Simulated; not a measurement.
hypothetical BP (rock salt)

```xyz
2
Lattice="0.0000 2.1603 2.1603 2.1603 0.0000 2.1603 2.1603 2.1603 0.0000" Properties=species:S:1:pos:R:3 pbc="T T T"
P      0.0000     0.0000     0.0000
B      2.1603     2.1603     2.1603
```

The slice is a {100} plane (indices of the conventional cell) through the point (0.500, 0.500, 0.500) (fractional), spanned by u = [100] and v = [0 1 -1] in vectors of this cell: u (3.06 Å) and v (3.06 Å, at 90° to u). It covers one period; positions are fractions (u, v).

Level of theory: PBE (plane waves to 420 eV, PAW, scalar-relativistic). k mesh 18×18×18. These are valence fields of a PAW run, semicore shells included where kept as valence: close to a nucleus they are smooth pseudo fields. BP was placed on the rocksalt prototype; in this space group it isn't among the measured cells at hand, so it is a hypothetical phase, unless it forms under other conditions; the measured ambient cells at hand have space group No. 216. BP was relaxed with its symmetry unable to fall.

Q: What is the valence density on the shortest P–B line in this plane (2.16 Å), at its minimum between the atoms?

A: 0.57 e/Å³.

Q: What is the ELF at the density minimum of the shortest P–B line in this plane (2.16 Å)?

A: 0.8.

Q: The ELF has a maximum in the middle third of the P–B line. Where, and how high?

A: 0.86, 0.9 Å from P.

Q: Predict the map of the valence electron density on the slice.

A: 
```
v \ u  0.00  0.15  0.30  0.45  0.60  0.75  0.90
-----  ----  ----  ----  ----  ----  ----  ----
0.90   -0.3  -0.2  -0.4  -0.5  -0.5  -0.3  -0.2
0.80   -0.2  -0.2  -0.3  -0.3  -0.3  -0.3  -0.2
0.70   -0.4  -0.3  -0.2  -0.2  -0.1  -0.2  -0.4
0.60   -0.6  -0.4  -0.1  -0.5  -0.3  -0.2  -0.5
0.50   -0.6  -0.4  -0.2  -1.1  -0.6  -0.2  -0.5
0.40   -0.6  -0.4  -0.1  -0.5  -0.3  -0.2  -0.5
0.30   -0.4  -0.3  -0.2  -0.2  -0.1  -0.2  -0.4
0.20   -0.2  -0.2  -0.3  -0.3  -0.3  -0.3  -0.2
0.10   -0.3  -0.2  -0.4  -0.5  -0.5  -0.3  -0.2
0.00   -0.6  -0.2  -0.4  -0.6  -0.6  -0.3  -0.3
```

Values: log₁₀ of the valence density in e/Å³. The scale is logarithmic, as a density can span decades between atoms and voids.
